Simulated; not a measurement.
## Sc$_{2}$NO$_{2}$ as a free-standing sheet: computed properties

Sc2NO2:
```
CELL_PARAMETERS angstrom
      3.23669     0.00000     0.00000
     -1.61834     2.80305     0.00000
      0.00000     0.00000    35.00000
ATOMIC_POSITIONS crystal
  O  0.33333 0.66667 0.43738
  Sc 0.66667 0.33333 0.45824
  N  0.00000 0.00000 0.49957
  Sc 0.33333 0.66667 0.53762
  O  0.00000 0.00000 0.56262
```
The run is spin-polarised; directions of the spins, atom by atom: 0 0 ↑ 0 ↑.
The layer is periodic in x and y and isolated along z.

Method: r²SCAN+D4 in a plane-wave PAW code. Lattice and atoms are relaxed at this level; other levels are named.

### Structure

```json
{
 "In-plane lattice": "a = 3.237 Å",
 "distance_between_the_outermost_nuclei": "4.38 Å"
}
```

### Electronic structure

```json
{
 "band_gap": "1.20 eV (indirect)",
 "valence_band_maximum": "at Γ",
 "conduction_band_minimum": "at K",
 "Ionisation potential (Kohn–Sham)": "6.85 eV from the vacuum level lower in energy, 7.23 eV from the higher one",
 "Electron affinity (Kohn–Sham)": "5.65 eV from the vacuum level lower in energy, 6.03 eV from the higher one",
 "Electron effective mass, in the valley at K": "1.8 mₑ",
 "Hole effective mass, in the valley at Γ": "band 1: 1.3 mₑ; band 2: 0.52 mₑ",
 "step_of_the_vacuum_level_across_the_layer": "0.38 eV"
}
```

### Magnetism

```json
{
  "magnetic_order": "ferromagnetic as run, not the lowest order found",
  "net_moment": "0.20 μB per atom"
}
```

### Charges

```json
{
 "bader_charges": "O -1.30 to -1.15, Sc +1.97 to +2.01, N -1.53 e"
}
```

Space group P3m1 (M2XT2 MXene (mixed sites)-type). The layer was typed in or built on a layer type; whether it exists free-standing was not checked. The r²SCAN+D4 relaxation kept the symmetry of its start; its stability against distortions is not shown here. All properties above are for the ferromagnetic state, which is not the ground state: a striped antiferromagnetic order in a doubled cell came out slightly lower at the same geometry (−1162.1925 against −1162.1922 eV per atom), with a wider gap (1.55 against 1.21 eV on the k-meshes used). Other orbital occupations within this spin state were not tried. No Hubbard U is applied.

Potentials: the later of the program's two PAW sets.
